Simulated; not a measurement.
CoPtO2 (usually written PtCoO2; delafossite type, space group R-3m)

```yaml
crystal:
  lattice:
    - [1.42684, 0.82379, 5.96805]
    - [-1.42684, 0.82379, 5.96805]
    - [0.00000, -1.64757, 5.96805]
  atoms:
    - { symbol: Pt, position: [0.00000, 0.00000, 0.00000] }
    - { symbol: Co, position: [0.50000, 0.50000, 0.50000] }
    - { symbol: O, position: [0.11235, 0.11235, 0.11235] }
    - { symbol: O, position: [0.88765, 0.88765, 0.88765] }
```

The slice is a (0001) plane (indices of the conventional cell) through the point (0.000, 0.000, 0.000) (fractional), spanned by u = [1 0 -1] and v = [-1 2 -1] in vectors of this cell: u (2.85 Å) and v (4.94 Å, at 90° to u). It covers one period; positions are fractions (u, v).

Computed with PBE (plane waves to 420 eV, PAW, scalar-relativistic). k mesh 17×17×17. Near the nuclei the fields are pseudised (PAW); where an atom keeps semicore shells as valence, they peak there. CoPtO2 is run without spin polarisation and with no Hubbard U. CoPtO2 was placed on the delafossite prototype, the structure in which this compound is known as a metal. CoPtO2 was relaxed with its symmetry unable to fall. Spin-orbit coupling is left out, though Pt is heavy.

### Question
Predict the map of the electron localisation function (ELF) on the slice.

### Answer
```
|xx@+.   .+@x|
|@@#-     -#@|
|++-       -+|
|.           |
|            |
|      .     |
|    -+++-   |
|   -#@@@#-  |
|  .+@xxx@+. |
|  .*@xxx@*. |
|  .+@xxx@+. |
|   -#@@@#-  |
|    -+++-   |
|      .     |
|            |
|.           |
|++-       -+|
|@@#-     -#@|
|xx@+.   .+@x|
|xx@*.   .*@x|
```
Scale: ten equal steps from 0.26 (start of ' ') to 0.63 (end of '@'), in the order ' .:-=+*#%@'. Values: electron localisation function (ELF). The map has 12 points along u (one character each, u = 0 at the left) and 20 along v (v = 0 in the bottom row). Points within 0.4 Å of a nucleus are blanked (x), as the pseudised field means little there.
